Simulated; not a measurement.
FeBiO$_{3}$ in space group R-3 (No. 148; Bi on 6c, Fe on 3a, Fe on 3b, O on 18f) at seven volumes, plane-wave PAW PBEsol, shape and atoms relaxed at each. One row is withheld.

```csv
V (Å³/atom),P (GPa)
10.926,13.12
11.286,7.72
11.646,3.56
12.007,0.01
12.367,-2.99
12.727,?
13.087,-7.66
```

Question: Fit the shown pressures and predict the withheld one.

Answer: P = (3/2)B₀(x^(7/2) − x^(5/2))[1 + (3/4)(B′ − 4)(x − 1)] with x = (V₀/V)^(2/3). Least squares on the six rows gives V₀ = 12.002 Å³/atom, B₀ = 109 GPa, B′ = 5.05. At V = 12.727, x = 0.9617 and P = -5.51 GPa. The run itself gave -5.53 GPa.

The start of the workflow was typed in or built on a structure type; neither database checked (COD, Materials Project) lists it. It is not the phase usual at ambient conditions (space group No. 161). The cell was relaxed with PBEsol under the symmetry of its start, as lowered by the spin order; whether a distortion lowers the energy is not shown. The final state is antiferromagnetic, chosen from 5 collinear starts compared on coarse meshes (ties went to the first, and starts can fall back to one state), not a proven ground state. No Hubbard U is applied. Scalar-relativistic: spin–orbit coupling is off unless named, which matters more the heavier the elements.

Potentials: the earlier of the program's two PAW sets. The files were generated under PBE; for other functionals the program regenerates the frozen cores, and for LDA and PBEsol the local potential too.
